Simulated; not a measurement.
Al2Ga4BP8: course of a relaxation

Theory: DFT PBE, scalar-relativistic, plane waves, PAW. (420 eV cutoff, 3×3×3 k-mesh, Gaussian smearing of 0.02 eV, collinear spin)

What was changed: B on a Al site beside a Al vacancy, charge +0, atoms relaxed.

The starting moments weren't kept.

In a supercell of 15 atoms the defect feels its periodic images, and the cell reads as a metal on the mesh, so a level in the gap can't be told from a carrier in the bands.

Command:

```bash
dft run input.yaml --threads 4 --pin off --max-ram 10240MiB --backend cpu --events-out ev --progress --plain --runs-dir out
```

Input:

```yaml
crystal:
  lattice:
    - [3.896075142, -3.896075142, 5.5019999428]
    - [-3.896075142, -3.896075142, -5.5019999428]
    - [3.896075142, 3.896075142, -5.5019999428]
  atoms:
    - { symbol: B, position: [0.5, 0.0, 0.0], spin: 1.0 }
    - { symbol: Al, position: [0.0, 0.5, 0.0] }
    - { symbol: Al, position: [0.5, 0.5, 0.5] }
    - { symbol: Ga, position: [0.5, 0.5, 0.0] }
    - { symbol: Ga, position: [0.0, 0.5, 0.5] }
    - { symbol: Ga, position: [0.0, 0.0, 0.0] }
    - { symbol: Ga, position: [0.5, 0.0, 0.5] }
    - { symbol: P, position: [0.75, 0.1244217228, 0.3744217228] }
    - { symbol: P, position: [0.25, 0.1244217228, 0.8744217228] }
    - { symbol: P, position: [0.25, 0.6244217228, 0.3744217228] }
    - { symbol: P, position: [0.75, 0.6244217228, 0.8744217228] }
    - { symbol: P, position: [0.75, 0.1255782772, 0.8755782772] }
    - { symbol: P, position: [0.25, 0.1255782772, 0.3755782772] }
    - { symbol: P, position: [0.25, 0.6255782772, 0.8755782772] }
    - { symbol: P, position: [0.75, 0.6255782772, 0.3755782772] }
basis:
  ecutwfc: 420
  xc_grid: 2
kpoints:
  mp_grid: { grid: [3, 3, 3], shift: [0.0, 0.0, 0.0] }
hamiltonian:
  xc: pbe
scf:
  occupations: { method: gaussian, width: 0.02 }
output:
  forces: true
  stress: false
  eigenvalues: true
  populations: true
  write_density: true
  write_potential: true
  elf: true
  volumetric_format: npy
magnetization:
  spin_polarized: true
relax:
  adjacent_minimum: "off"
  f_tol: 0.02
  max_steps: 60
```

F is the free energy.

Steps:

```csv
step,F − F(1) (eV),largest force component (eV/Å)
1,0.0000,1.598
2,-0.9844,0.804
3,-1.2417,0.412
4,-1.4954,0.638
5,-1.9968,1.044
6,-2.2806,0.680
7,-2.3134,0.172
8,-2.3184,0.052
9,-2.3200,0.049
10,-2.3204,0.034
11,-2.3205,0.022
12,-2.3205,0.017
```

Relaxed structure:

```xyz
15
Lattice="3.8961 -3.8961 5.5020 -3.8961 -3.8961 -5.5020 3.8961 3.8961 -5.5020" Properties=species:S:1:pos:R:3 pbc="T T T"
B     1.9480   -1.9480    3.0555
Al   -1.9480   -1.9480   -2.6576
Al    1.9480   -1.9480   -2.6816
Ga    0.1472   -4.0056   -0.0527
Ga   -0.1472   -0.1095   -5.5547
Ga    0.1472    0.1095   -0.0527
Ga    3.7489    0.1095   -0.0527
P     3.0380   -1.9480    1.3289
P     4.7541    1.9480   -4.1731
P    -0.0226   -1.9480   -4.0345
P     3.9187   -1.9480   -4.0345
P     5.8441    0.1636   -1.3472
P     1.9480    0.1951   -1.5775
P     1.9480   -0.1636   -6.8492
P     1.9480   -4.0912   -1.5775
```

Symmetry: Imm2, No. 44, orthorhombic system. The conventional cell has a = 7.792 Å, b = 7.792 Å, c = 11.004 Å, α = 90.00°, β = 90.00°, γ = 90.00°. Around B (site symmetry mm2) lie 4 P at 2.04 to 2.10 Å. Al (site symmetry mm2) is surrounded by 4 P at 2.37 to 2.49 Å. Al (site symmetry mm2) is surrounded by 4 P at 2.39 to 2.41 Å. Around Ga (site symmetry 1) lie 4 P at 2.36 to 2.58 Å. P (site symmetry m) is surrounded by 2 Al at 2.37 to 2.39 Å and 2 Ga at 2.39 Å. P (site symmetry m) is surrounded by 2 Ga at 2.36 Å and 1 Al at 2.41 Å.

The run converged. Time: 3 min on 4 threads of AMD EPYC 7R43 64-Core Processor (Zen 3), on a shared host, peak memory 1 GiB.